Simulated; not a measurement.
Zr$_{2}$Cu:
```yaml
crystal:
  lattice:
    - [-1.60898, 1.60898, 5.59665]
    - [1.60898, -1.60898, 5.59665]
    - [1.60898, 1.60898, -5.59665]
  atoms:
    - { symbol: Zr, position: [0.34629, 0.34629, 0.00000] }
    - { symbol: Zr, position: [0.65371, 0.65371, 0.00000] }
    - { symbol: Cu, position: [0.00000, 0.00000, 0.00000] }
```

Relaxed with r²SCAN. Special points in fractions of this cell's reciprocal vectors: Γ (0.000, 0.000, 0.000); X (0.000, 0.000, 0.500); P (0.250, 0.250, 0.250); N (0.000, 0.500, 0.000); M (0.500, 0.500, -0.500); S (0.271, 0.729, -0.271); S0 (-0.271, 0.271, 0.271); R (-0.041, 0.041, 0.500); G (0.500, 0.500, -0.041).

### Question
List the band energies nearest the Fermi level at these points for the unnamed program at the r²SCAN level (PAW).

### Answer
In eV from the Fermi level; about four levels below and three above (degenerate sets whole), none deeper than 8.9 eV; points with the same levels are listed once.

| k | below | above |
|---|---|---|
| Γ | -3.22 -3.22 -3.12 -1.77 -0.49 | 0.42 2.11 2.11 |
| X | -2.42 -2.13 -1.20 -0.77 | 1.61 1.74 3.71 |
| P | -2.60 -2.12 -2.04 -2.04 | 0.49 0.49 2.15 |
| N | -3.28 -2.37 -1.23 -0.52 | 0.36 0.82 0.90 |
| M | -3.22 -3.22 -3.12 -1.41 -0.92 | 0.24 1.19 1.19 |
| S | -3.17 -2.04 -1.56 -0.28 | 0.33 0.35 1.12 |
| R | -2.31 -2.17 -1.33 -0.79 | 1.52 1.85 3.68 |

Space group I4/mmm (MoSi2 or CaC2 type). The workflow started from a Materials Project entry (that database holds measured and hypothetical structures alike); the Crystallography Open Database files this formula in space group No. 139, but the cells were not matched. Its standing as an ambient phase is unchecked. The cell was relaxed with r²SCAN under the symmetry of its start; its stability against distortions is not shown here. The run is not spin-polarised. Spin–orbit coupling is left out wherever it is not named.

Potentials: the later of the program's two PAW sets.
